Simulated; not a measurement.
AlPd:
```yaml
crystal:
  lattice:
    - [3.07588, 0.00000, 0.00000]
    - [0.00000, 3.07588, 0.00000]
    - [0.00000, 0.00000, 3.07588]
  atoms:
    - { symbol: Pd, position: [0.00000, 0.00000, 0.00000] }
    - { symbol: Al, position: [0.50000, 0.50000, 0.50000] }
```

Relaxed with PBE. Special points in fractions of this cell's reciprocal vectors: Γ (0.000, 0.000, 0.000); X (0.000, 0.500, 0.000); M (0.500, 0.500, 0.000); R (0.500, 0.500, 0.500).

Q: List the band energies nearest the Fermi level at these points for PBE in a plane-wave PAW code.

A: In eV from the Fermi level; about four levels below and three above (degenerate sets whole), none deeper than 8.9 eV; points with the same levels are listed once.

```json
[
 {"k": "Γ", "below": "-5.01 -5.01 -2.75 -2.75 -2.75", "above": "4.46 4.46 4.46"},
 {"k": "X", "below": "-3.80 -3.80 -2.61 -1.06", "above": "6.70 9.22 9.22"},
 {"k": "M", "below": "-3.54 -3.54 -2.61 -2.61 -1.85", "above": "2.09 2.51 9.09"},
 {"k": "R", "below": "-5.79 -5.79 -5.79 -1.80 -1.80", "above": "1.14 2.40 2.40 2.40"}
]
```

Space group Pm-3m (CsCl type). The start of the workflow was typed in or built on a structure type; the Crystallography Open Database copy checked does not list it. Whether it is the stable phase at ambient conditions was not checked. The PBE relaxation kept the symmetry of its start; whether a distortion lowers the energy is not shown. No spin polarisation was allowed. Scalar-relativistic: spin–orbit coupling is off unless named, which matters more the heavier the elements.

Potentials: the later of the program's two PAW sets.
